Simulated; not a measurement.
Al2O3:
```
CELL_PARAMETERS angstrom
      1.49410     0.86262     5.71775
     -1.49410     0.86262     5.71775
      0.00000    -1.72523     5.71775
ATOMIC_POSITIONS crystal
  Al 0.19298 0.19298 0.19298
  Al 0.69335 0.69335 0.69335
  O  0.02814 0.02814 0.02814
  O  0.58211 0.58211 0.58211
  O  0.80643 0.80643 0.80643
```

Relaxed with LDA. Special points in fractions of this cell's reciprocal vectors: Γ (0.000, 0.000, 0.000); T (0.500, 0.500, 0.500); H2 (0.818, 0.182, 0.500); H0 (0.500, -0.182, 0.182); L (0.500, 0.000, 0.000); S0 (0.341, -0.341, 0.000); S2 (0.659, 0.000, 0.341); F (0.500, 0.000, 0.500).

### Question
List the band energies nearest the valence-band maximum at these points for DFT-LDA with PAW potentials.

### Answer
In eV from the valence-band maximum; about four levels below and three above (degenerate sets whole), none deeper than 8.9 eV; points with the same levels are listed once.

| k | below | above |
|---|---|---|
| Γ | -2.01 -2.01 -1.08 -1.08 0.00 | 4.36 7.61 7.82 |
| T | -1.93 -1.93 -1.80 -1.14 -1.14 | 5.78 6.53 7.55 |
| H2 | -3.32 -2.34 -1.51 -0.90 | 7.94 9.79 10.14 |
| L | -3.03 -2.44 -1.19 -0.90 | 6.80 7.99 9.58 |
| S0 | -3.41 -2.14 -1.65 -0.90 | 7.95 9.79 10.15 |
| F | -2.65 -2.45 -1.51 -1.23 | 6.58 8.10 9.13 |

Space group R3m. The workflow started from a Materials Project entry (that database holds measured and hypothetical structures alike); the Crystallography Open Database copy checked does not list it. It is not the phase usual at ambient conditions (space group No. 167). Symmetry was held in the LDA relaxation; of distortions, only those at the zone centre were tested.

Potentials: the later of the program's two PAW sets.
